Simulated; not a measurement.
A starting guess for Ca:

```xyz
1
Lattice="0.0000 2.7900 2.7900 2.7900 0.0000 2.7900 2.7900 2.7900 0.0000" Properties=species:S:1:pos:R:3 pbc="T T T"
Ca     0.0000     0.0000     0.0000
```

**Question.** What pressure does LDA in a plane-wave PAW code find here?

**Answer.** -2.1 GPa.

**Question.** Cell and atoms are relaxed under the start's symmetry. What changes?

**Answer.** The volume shrinks by 12.4 % and the energy changes by -38 meV/atom; space group Fm-3m. Structure at the end of this first relaxation, on a coarse k-mesh:
```xyz
1
Lattice="0.0000 2.6698 2.6698 2.6698 0.0000 2.6698 2.6698 2.6698 0.0000" Properties=species:S:1:pos:R:3 pbc="T T T"
Ca     0.0000     0.0000     0.0000
```

Symmetry was held in the LDA relaxation.

Potentials: the earlier of the program's two PAW sets. The files were generated under PBE; for other functionals the program regenerates the frozen cores, and for LDA and PBEsol the local potential too.
